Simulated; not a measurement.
With DFT-r²SCAN with PAW potentials, Ge in the β-Sn type structure (I4_1/amd) relaxes to a = 5.145 Å, c = 2.820 Å.

Electronic character: metallic (no gap). Gap from r²SCAN with spin–orbit coupling: none (metallic).

The bulk modulus is 77.0 GPa. The relaxed-ion elastic constants in GPa are C11 = 132, C12 = 46.7, C13 = 53.3, C33 = 119, C44 = 51.0, C66 = 64.2. The elastic constants imply a Debye temperature near 337 K. The highest mode at Γ lies at 163 cm⁻¹.

This is a known high-pressure phase of the composition, computed here at zero pressure and temperature. The r²SCAN relaxation kept the symmetry of its start; of distortions, only those at the zone centre were tested. As this level gives no gap, shear constants depend on the k-mesh and smearing (Fermi–Dirac, 0.1 eV here). As this level gives no gap, phonon frequencies hold no LO–TO term and depend on the k-mesh and smearing (Fermi–Dirac, 0.1 eV here). On the denser mesh and wider smearing of the elastic run this cell carries a stress of 0.5 GPa. Scalar-relativistic: spin–orbit coupling is off unless named, which matters more the heavier the elements.

Potentials: the earlier of the program's two PAW sets. The files were generated under PBE; for other functionals the program regenerates the frozen cores, and for LDA and PBEsol the local potential too.
